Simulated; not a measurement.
## AgO: other elements on the same sites

All numbers below come from DFT PBE, scalar-relativistic, plane waves, PAW. Settings: 420 eV cutoff, 14×14×14 k-mesh, Gaussian smearing of 0.10 eV, no spin polarisation.

Starting point, cell and atoms relaxed:

```
Ag O
1.0
     0.00000    2.52293    2.52293
     2.52293    0.00000    2.52293
     2.52293    2.52293    0.00000
Ag O
1 1
Direct
  0.00000 0.00000 0.00000
  0.75000 0.75000 0.75000
```

Each substitution replaces an element on all its sites; cell and atoms are then relaxed within the symmetry of the start. The crystals needn't be the stable forms of their compositions. Mesh and smearing follow each crystal's size and gap, and all runs are without spin polarisation.

A cell with an odd number of electrons and no spin polarisation is a metal by construction and may be lower with spin. Spin-orbit coupling is left out, which matters for the bands and energies of heavy elements.

Question: Give the relaxed structure after Ag→Tl.

Answer:
```
Tl O
1.0
     0.00000    2.73567    2.73567
     2.73567    0.00000    2.73567
     2.73567    2.73567    0.00000
Tl O
1 1
Direct
  0.00000 0.00000 0.00000
  0.75000 0.75000 0.75000
```
The structure is cubic, space group F-43m (No. 216). Conventional cell: a = 5.471 Å, b = 5.471 Å, c = 5.471 Å, α = 90.00°, β = 90.00°, γ = 90.00°. Tl (site symmetry -43m) is surrounded by 4 O at 2.37 Å. Around O (site symmetry -43m) lie 4 Tl at 2.37 Å.

Question: Give the relaxed structure after O→F.

Answer:
```
Ag F
1.0
     0.00000    2.73189    2.73189
     2.73189    0.00000    2.73189
     2.73189    2.73189    0.00000
Ag F
1 1
Direct
  0.00000 0.00000 0.00000
  0.75000 0.75000 0.75000
```
It takes space group F-43m (No. 216, cubic). The conventional cell has a = 5.464 Å, b = 5.464 Å, c = 5.464 Å, α = 90.00°, β = 90.00°, γ = 90.00°. Ag (site symmetry -43m) is surrounded by 4 F at 2.37 Å. Around F (site symmetry -43m) lie 4 Ag at 2.37 Å.

Timing: 8 of the runs behind this (inputs of 2 atoms) needed 6 to 45 s of wall time each (median 18 s), on 1 to 2 threads of Arm Neoverse V1 (where recorded). Some hosts were shared with other jobs. The program was a development build.
